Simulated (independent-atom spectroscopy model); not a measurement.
**X-ray reflectivity of Cr / InSb / SiC**

Calculated: specular X-ray reflectivity by Parratt recursion with Névot-Croce roughness and Henke factors; no beam divergence or background; θ is the grazing angle of incidence, not 2θ. Photon energy 10000 eV; layers from the top.

| layer | density (g/cm³) | thickness (nm) | roughness of its top (nm) |
| --- | --- | --- | --- |
| Cr | 6.46 | 15.3 | 0.38 |
| InSb | 5.61 | 3.77 | 0.68 |
| SiC | 3.21 | substrate | 0.83 |

| θ (°) | log₁₀ R |
| --- | --- |
| 0.09 | -0.02 |
| 0.13 | -0.03 |
| 0.17 | -0.05 |
| 0.21 | -0.07 |
| 0.25 | -0.12 |
| 0.29 | -0.31 |
| 0.33 | -0.97 |
| 0.37 | -1.46 |
| 0.41 | -1.44 |
| 0.45 | -1.74 |
| 0.49 | -2.07 |
| 0.53 | -2.19 |
| 0.57 | -2.35 |
| 0.61 | -2.52 |
| 0.65 | -2.56 |
| 0.69 | -2.61 |
| 0.73 | -2.84 |
| 0.77 | -3.16 |
| 0.81 | -3.16 |
| 0.85 | -3.03 |
| 0.89 | -3.09 |
| 0.93 | -3.38 |
| 0.97 | -3.69 |
| 1.01 | -3.61 |
| 1.05 | -3.50 |
| 1.09 | -3.57 |
| 1.13 | -3.81 |
| 1.17 | -4.02 |
| 1.21 | -4.02 |
| 1.25 | -3.98 |
| 1.29 | -4.04 |
| 1.33 | -4.17 |
| 1.37 | -4.29 |
| 1.41 | -4.37 |
| 1.45 | -4.42 |
| 1.49 | -4.47 |
| 1.53 | -4.52 |
| 1.57 | -4.58 |
| 1.61 | -4.68 |
| 1.65 | -4.80 |
| 1.69 | -4.86 |
| 1.73 | -4.88 |
| 1.77 | -4.91 |
| 1.81 | -5.00 |
| 1.85 | -5.12 |
| 1.89 | -5.20 |
| 1.93 | -5.23 |
| 1.97 | -5.27 |
| 2.01 | -5.33 |
| 2.05 | -5.43 |
| 2.09 | -5.52 |
| 2.13 | -5.57 |
| 2.17 | -5.62 |
| 2.21 | -5.68 |
| 2.25 | -5.75 |
| 2.29 | -5.83 |
| 2.33 | -5.90 |
| 2.37 | -5.96 |
| 2.41 | -6.02 |
| 2.45 | -6.08 |

The reflectivity stays below one half from 0.29° on. Away from its ends the grid shows 3 minima deeper than 0.02 in log₁₀ R, and log₁₀ R is -6.1 at 2.45°.
